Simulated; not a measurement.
A starting guess for Tc:

```yaml
crystal:
  lattice:
    - [2.74000, 0.00000, 0.00000]
    - [-1.37000, 2.37291, 0.00000]
    - [0.00000, 0.00000, 4.39496]
  atoms:
    - { symbol: Tc, position: [0.33333, 0.66667, 0.75000] }
    - { symbol: Tc, position: [0.66667, 0.33333, 0.25000] }
```

Task: What pressure does PBE+D3(BJ) (plane waves, PAW) find here?

Result: -4.3 GPa.

Task: Cell and atoms are relaxed under the start's symmetry. What changes?

Result: The volume shrinks by 1.4 % and the energy changes by -3 meV/atom; space group P6_3/mmc. Structure at the end of this first relaxation, on a 14×14×8 k-mesh:
```yaml
crystal:
  lattice:
    - [2.72893, 0.00000, 0.00000]
    - [-1.36447, 2.36332, 0.00000]
    - [0.00000, 0.00000, 4.36907]
  atoms:
    - { symbol: Tc, position: [0.33333, 0.66667, 0.75000] }
    - { symbol: Tc, position: [0.66667, 0.33333, 0.25000] }
```

The cell was relaxed with PBE+D3(BJ) under the symmetry of its start. The run is not spin-polarised. The pairwise dispersion correction was not fitted to metals.

Potentials: the later of the program's two PAW sets.
